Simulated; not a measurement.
Ti3AlC (anti-perovskite, Pm-3m) is relaxed with PBEsol (plane waves, PAW). What lattice parameters of the conventional cell result?

a = 4.140 Å.

Is it a metal or does it have a gap at this level?

No gap at this level.

The workflow started from a Materials Project entry (that database holds measured and hypothetical structures alike); the Crystallography Open Database copy checked does not list it. Whether it is the stable phase at ambient conditions was not checked. The cell was relaxed with PBEsol under the symmetry of its start; of distortions, only those at the zone centre were tested. No spin polarisation was allowed.

Potentials: the earlier of the program's two PAW sets. The files were generated under PBE; for other functionals the program regenerates the frozen cores, and for LDA and PBEsol the local potential too.
